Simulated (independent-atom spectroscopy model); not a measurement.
Calculated thin-foil intensities (RBEB ionisation, xraylib yields and rates) for an ideal detector. Only a fixed set of main lines is modelled (Kα, Kβ; from Sc Lℓ, Lη, Lα, Lβ1-4,6,15, Lγ1-3; from Gd Mα and Mβ, which are rough), and Siegbahn partners within 80 eV are merged at their weighted mean. Lines under 0.5 % are left out. Conditions: 200 keV beam, spectrum up to 20 keV.

Q: Every element of the compound shows at least one peak. Which elements are present, and in what ratio?

| energy (keV) | relative intensity |
| --- | --- |
| 0.957 | 5.2 |
| 0.984 | 2.2 |
| 1.098 | 100.0 |
| 1.125 | 45.5 |
| 1.193 | 5.6 |
| 1.522 | 87.1 |
| 1.570 | 22.5 |
| 2.503 | 2.0 |
| 2.660 | 0.61 |
| 2.838 | 54.5 |
| 2.990 | 20.3 |
| 3.062 | 4.7 |
| 3.172 | 4.4 |
| 3.329 | 1.7 |
| 3.553 | 0.82 |
| 6.545 | 2.3 |
| 7.411 | 52.2 |
| 7.580 | 0.59 |
| 8.313 | 4.3 |
| 8.402 | 21.8 |
| 8.456 | 0.54 |
| 8.537 | 5.7 |
| 8.757 | 8.9 |
| 9.243 | 92.1 |
| 9.780 | 3.9 |
| 10.121 | 2.4 |
| 10.263 | 12.9 |

In this model the signal per atom, relative to the largest, is 0.574 for the peak at 1.098, 1.00 for the peak at 1.522, 0.626 for the peak at 2.838.

A: YbGa₂Pd. Assignments: 0.957 Ga Lℓ, 0.984 Ga Lη, 1.098 Ga Lα1,2, 1.125 Ga Lβ1, 1.193 Ga Lβ3,4, 1.522 Yb Mα1,2, 1.570 Yb Mβ, 2.503 Pd Lℓ, 2.660 Pd Lη, 2.838 Pd Lα1,2, 2.990 Pd Lβ1, 3.062 Pd Lβ3,4, 3.172 Pd Lβ2,15, 3.329 Pd Lγ1, 3.553 Pd Lγ2,3, 6.545 Yb Lℓ, 7.411 Yb Lα1,2, 7.580 Yb Lη, 8.313 Yb Lβ4, 8.402 Yb Lβ1, 8.456 Yb Lβ6, 8.537 Yb Lβ3, 8.757 Yb Lβ2,15, 9.243 Ga Kα1,2, 9.780 Yb Lγ1, 10.121 Yb Lγ2,3, 10.263 Ga Kβ1,3. Intensity over signal per atom gives Ga 100.0/0.574 ≈ 170, Yb 87.1/1.00 ≈ 87, Pd 54.5/0.626 ≈ 87, in the ratio 2 : 1 : 1.
